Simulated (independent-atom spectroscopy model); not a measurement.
Simulated ion backscattering from a thin film (Rutherford cross sections with L'Ecuyer screening, mean atomic weights, no energy loss or resonances); ideal resolution, and atoms about as light as the ion give no peak. Conditions: 2 MeV ⁴He ions, scattering angle 170°.

**Question.** Which composition gives this spectrum?

| energy (keV) | relative intensity |
| --- | --- |
| 1215 | 17.4 |
| 1660 | 19.0 |
| 1741 | 100.0 |

In this model the signal per atom, relative to the largest, is 0.104 for the peak at 1215, 0.571 for the peak at 1660, 1.00 for the peak at 1741.

A. Rb₄In₂S₅
B. RbIn₅S₈
C. Rb₃InS₃
D. RbIn₃S₅

**Answer.** D. Assignments: 1215 S, 1660 Rb, 1741 In. Intensity over signal per atom gives S 17.4/0.104 ≈ 170, Rb 19.0/0.571 ≈ 33, In 100.0/1.00 ≈ 100, in the ratio 5 : 1 : 3.
